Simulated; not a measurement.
CoPdO2:
```
CELL_PARAMETERS angstrom
      1.40700     0.81233     5.88052
     -1.40700     0.81233     5.88052
      0.00000    -1.62466     5.88052
ATOMIC_POSITIONS crystal
  Co 0.50000 0.50000 0.50000
  Pd 0.00000 0.00000 0.00000
  O  0.88741 0.88741 0.88741
  O  0.11259 0.11259 0.11259
```

Relaxed with PBEsol. Special points in fractions of this cell's reciprocal vectors: Γ (0.000, 0.000, 0.000); T (0.500, 0.500, 0.500); H2 (0.821, 0.179, 0.500); H0 (0.500, -0.179, 0.179); L (0.500, 0.000, 0.000); S0 (0.340, -0.340, 0.000); S2 (0.660, 0.000, 0.340); F (0.500, 0.000, 0.500).

**Question.** List the band energies nearest the Fermi level at these points for DFT-PBEsol with spin–orbit coupling with PAW potentials.

**Answer.** In eV from the Fermi level; about four levels below and three above (degenerate sets whole), none deeper than 8.9 eV; points with the same levels are listed once.

| k | below | above |
|---|---|---|
| Γ | -1.52 -1.52 -1.06 -1.06 | 2.06 2.06 2.07 2.07 |
| T | -0.81 -0.81 -0.56 -0.56 | 1.73 1.73 1.77 1.77 |
| H2 | -1.22 -1.22 -0.74 -0.74 | 0.41 0.41 1.28 1.28 |
| L | -0.79 -0.79 -0.47 -0.47 | 0.72 0.72 1.29 1.29 |
| S0 | -1.22 -1.22 -0.72 -0.72 | 0.39 0.39 1.29 1.29 |
| F | -0.86 -0.86 -0.47 -0.47 | 0.11 0.11 1.93 1.93 |

Space group R-3m. The PBEsol relaxation kept the symmetry of its start; of distortions, only those at the zone centre were tested. The workflow began spin-polarised and lost its moments. No Hubbard U is applied. The compound, the delafossite PdCoO2, is a true metal: with an odd number of electrons per cell and no moments, a band must stay partly filled.

Potentials: the earlier of the program's two PAW sets. The files were generated under PBE; for other functionals the program regenerates the frozen cores, and for LDA and PBEsol the local potential too.
